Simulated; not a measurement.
# Zn4SO3 and its competing phases

The calculation used DFT PBE, scalar-relativistic, plane waves, PAW. Settings: cutoff 420 eV, Γ-centred meshes spaced at most about 0.3 Å⁻¹ (2π included), Gaussian smearing. No spin polarisation.

Energies over the elements count from the elements' standard structures at the same level (O₂ as a molecule), with no fitted energy shifts.

All energies are static (0 K, no zero-point motion). The reference form of S is held partly by dispersion forces, which this level lacks.

The competitors are the elements and 13 reference phases of this chemical system (from databases or known types, among them S3O4, S8O, SO2, SO3, SO4, Zn3S2O9, Zn5O12, ZnO), relaxed at the same level; other known phases may be missing.

The candidate was reached from: S and O ordered on zinc blende sites.

```
CELL_PARAMETERS angstrom
4.82028 0.00000 0.00000
0.00000 4.82028 0.00000
0.00000 0.00000 4.82028
ATOMIC_POSITIONS crystal
Zn 0.72936 0.72936 0.27064
Zn 0.72936 0.27064 0.72936
Zn 0.27064 0.72936 0.72936
Zn 0.27064 0.27064 0.27064
S 0.00000 0.00000 0.00000
O 0.00000 0.50000 0.50000
O 0.50000 0.00000 0.50000
O 0.50000 0.50000 0.00000
```

**Question.** Into what would it decompose?

**Answer.** Its formation energy is -1.192 eV/atom. The lowest competing mixture at this composition is this:

| phase | space group | source | share of atoms | ΔE_f (eV/atom) |
| --- | --- | --- | --- | --- |
| ZnO | P6_3mc (No. 186) | COD | 0.7500 | -1.424 |
| ZnS | F-43m (No. 216) | COD | 0.2500 | -0.822 |

The mixture lies at -1.274 eV/atom, and the candidate lies 82 meV/atom above it. The candidate matches no cell in the subsets of the Crystallography Open Database and the Materials Project at hand. It is metastable at best. Checks: no imaginary mode on a 2×2×2 q mesh.
